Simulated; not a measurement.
Cu2O built on the antifluorite prototype was relaxed with r2SCAN, strained in 3 ways (changes of length per length), its atoms relaxed again with r2SCAN, and run with r2SCAN. Spin-unpolarised throughout. Whether this structure exists isn't addressed.

Uniaxial +3.04 % along z, other directions held. Input:
```yaml
crystal:
  lattice:
    - [0.0, 2.5462829299, 2.623689931]
    - [2.5462829299, 0.0, 2.623689931]
    - [2.5462829299, 2.5462829299, 0.0]
  atoms:
    - { symbol: O, position: [0.0, 0.0, 0.0] }
    - { symbol: Cu, position: [0.25, 0.25, 0.25] }
    - { symbol: Cu, position: [0.75, 0.75, 0.75] }
kpoints:
  mp_grid: { grid: [8, 8, 8] }
  band_path:
    path:
      - [0.0, 0.0, 0.0]
      - [0.5, 0.0, 0.5]
      - [0.625, 0.25, 0.625]
      - [0.375, 0.375, 0.75]
      - [0.5, 0.5, 0.5]
      - [0.5, 0.25, 0.75]
      - [0.2, 0.0, 0.2]
    npoints: 1
hamiltonian:
  xc: r2scan
scf:
  occupations: { method: fermi_dirac, width: 0.02 }
  n_extra_bands: 4
output:
  forces: true
  stress: true
  eigenvalues: true
```

Main results, then levels in eV from the Fermi energy at the points of the path (names of the unstrained zone, bands numbered from 0):
```
Crystal: 3 atoms, lattice volume = 34.022 Å³
Basis set: ecut = 500 eV, 885 PW (Γ)
Symmetry: 16 space group operations
Space group: I4/mmm (ITA 139)
k-points: 59 of 512
Free energy (F): -13828.269798 eV
Fermi energy:    12.572039 eV
--- Forces (eV/Å), atoms counted from 1 ---
  atom   1  O       0.00000      0.00000      0.00000
  atom   2  Cu      0.00000      0.00000      0.00000
  atom   3  Cu      0.00000      0.00000      0.00000
--- Stress (GPa, compression-positive) ---
       -3.494366       0.000000       0.000000
        0.000000      -3.494366       0.000000
        0.000000       0.000000      -4.527966
  P = ⅓ Tr σ = -3.8389 GPa (-38.389 kbar)
```
```tsv
point	band_18	band_19	band_20	band_21	band_22	band_23	band_24
Γ	-0.410	-0.321	-0.158	-0.019	-0.019	8.335	8.335
X	-1.128	-0.805	-0.522	-0.426	2.621	5.795	6.554
U	-1.255	-0.994	-0.410	-0.402	3.757	4.965	5.812
K	-1.305	-0.987	-0.546	-0.346	3.878	5.105	5.364
L	-1.492	-1.193	0.007	0.011	1.192	4.094	9.285
W	-1.136	-1.079	-0.523	-0.399	4.814	5.492	5.934
(0.200,0,0.200)	-0.850	-0.401	-0.161	-0.137	-0.045	7.368	8.090
```

With r2SCAN the bands overlap by 0.06 eV (counted from 1, band 22 peaks at L and band 23 bottoms out at Γ–X (0.40 of the way from Γ)): no gap. At this geometry r2SCAN finds -3.84 GPa, compression counted positive: its own equilibrium volume is smaller.

Q: Xy shear, engineering strain (angle) -1.17 % gives these blocks instead:
```yaml
crystal:
  lattice:
    - [-0.0148957551, 2.5462829299, 2.5462829299]
    - [2.5462829299, -0.0148957551, 2.5462829299]
    - [2.5313871748, 2.5313871748, 0.0]
  atoms:
    - { symbol: O, position: [0.0, 0.0, 0.0] }
    - { symbol: Cu, position: [0.247471283, 0.247471283, 0.252528717] }
    - { symbol: Cu, position: [0.752528717, 0.752528717, 0.747471283] }
```
What comes out?

A:
```
Crystal: 3 atoms, lattice volume = 33.017 Å³
Basis set: ecut = 500 eV, 869 PW (Γ)
Symmetry: 8 space group operations
Space group: Immm (ITA 71)
k-points: 95 of 512
Free energy (F): -13828.285132 eV
Fermi energy:    13.147941 eV
--- Forces (eV/Å), atoms counted from 1 ---
  atom   1  O       0.00000      0.00000      0.00000
  atom   2  Cu      0.00000      0.00000    -0.00117
  atom   3  Cu      0.00000      0.00000      0.00117
--- Stress (GPa, compression-positive) ---
       -0.011422      -0.440507       0.000000
       -0.440507      -0.011422       0.000000
        0.000000       0.000000       0.085884
  P = ⅓ Tr σ = 0.0210 GPa (0.210 kbar)
```
```tsv
point	band_18	band_19	band_20	band_21	band_22	band_23	band_24
Γ	-0.383	-0.380	-0.095	-0.058	-0.030	8.376	8.503
X	-1.156	-0.831	-0.610	-0.414	2.658	5.801	6.889
U	-1.353	-1.037	-0.474	-0.397	3.846	5.137	5.828
K	-1.347	-1.030	-0.481	-0.417	3.835	5.228	5.836
L	-1.563	-1.247	-0.012	0.001	1.260	4.252	9.473
W	-1.157	-1.122	-0.464	-0.463	4.841	5.935	5.945
(0.200,0,0.200)	-0.874	-0.392	-0.170	-0.153	-0.098	7.630	8.416
```
With r2SCAN the bands overlap by 0.14 eV (counted from 1, band 22 peaks at L (0, -1/2, 0) and band 23 bottoms out at Γ–X (0.40 of the way from Γ)): no gap. The mean stress is close to zero (0.02 GPa).

Uniaxial -1.58 % along x, other directions held. These blocks change:
```yaml
crystal:
  lattice:
    - [0.0, 2.5462829299, 2.5462829299]
    - [2.5060516596, 0.0, 2.5462829299]
    - [2.5060516596, 2.5462829299, 0.0]
  atoms:
    - { symbol: O, position: [0.0, 0.0, 0.0] }
    - { symbol: Cu, position: [0.25, 0.25, 0.25] }
    - { symbol: Cu, position: [0.75, 0.75, 0.75] }
```

```
Crystal: 3 atoms, lattice volume = 32.496 Å³
Basis set: ecut = 500 eV, 869 PW (Γ)
Symmetry: 16 space group operations
Space group: I4/mmm (ITA 139)
k-points: 59 of 512
Free energy (F): -13828.280164 eV
Fermi energy:    13.454927 eV
--- Forces (eV/Å), atoms counted from 1 ---
  atom   1  O       0.00000      0.00000      0.00000
  atom   2  Cu      0.00000      0.00000      0.00000
  atom   3  Cu      0.00000      0.00000      0.00000
--- Stress (GPa, compression-positive) ---
        2.757701       0.000000       0.000000
        0.000000       2.031936       0.000000
        0.000000       0.000000       2.031936
  P = ⅓ Tr σ = 2.2739 GPa (22.739 kbar)
```
```tsv
point	band_18	band_19	band_20	band_21	band_22	band_23	band_24
Γ	-0.409	-0.355	-0.089	-0.089	-0.012	8.479	8.598
X	-1.156	-0.838	-0.656	-0.402	2.679	5.811	7.085
U	-1.397	-1.054	-0.506	-0.391	3.895	5.235	5.833
K	-1.397	-1.054	-0.506	-0.391	3.895	5.235	5.833
L	-1.601	-1.263	0.016	0.018	1.282	4.220	9.549
W	-1.203	-1.164	-0.485	-0.485	4.912	5.960	5.960
(0.200,0,0.200)	-0.880	-0.380	-0.163	-0.150	-0.149	7.796	8.380
```

With r2SCAN the bands overlap by 0.17 eV (counted from 1, band 22 peaks at L and band 23 bottoms out at Γ–X (0.40 of the way from Γ)): no gap. With the atoms held, the mean pressure is +2.27 GPa (compression positive).

Overlapping bands make a metal at that level, for which these meshes are coarse; small forces, stresses and energy differences are uncertain. A small overlap in a semilocal functional can be an artefact that a hybrid or GW lifts.

Time and hardware: 3 timed runs behind this (r2SCAN single point; inputs of 3 atoms) took 2.9 to 4.4 s of wall time each, on 4 threads (processor not recorded). The program was a development build.
